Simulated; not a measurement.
With PBE (plane waves, PAW), Al₂O₃ in the monoclinic phase (Cc; Pearson symbol mS20) relaxes to a = 9.824 Å, b = 5.530 Å, c = 5.698 Å, β = 122.9°. Al on 4a has 4 nearest neighbours from 1.71 Å (tetrahedral); O on 4a has 3 nearest neighbours from 1.81 Å (trigonal planar); O on 4a has 3 nearest neighbours from 1.80 Å (trigonal planar). Against the elements it lies at -2.87 eV/atom, with no fitted shifts.

It is gapped at this level: 3.92 eV (smallest direct gap 3.95 eV). Electrons at the band edge weigh 0.38, 0.46, 0.46 mₑ (principal values). The hole mass is 1.6, 2.2, 3.6 mₑ (principal values).

The start of the workflow was typed in or built on a structure type; neither database checked (COD, Materials Project) lists it. It is not the phase usual at ambient conditions (space group No. 167). The cell was relaxed with PBE under the symmetry of its start; its stability against distortions is not shown here. The references are the lowest solids computed at this level, not always the standard phases (solids in place of the gases).

Potentials: the earlier of the program's two PAW sets.
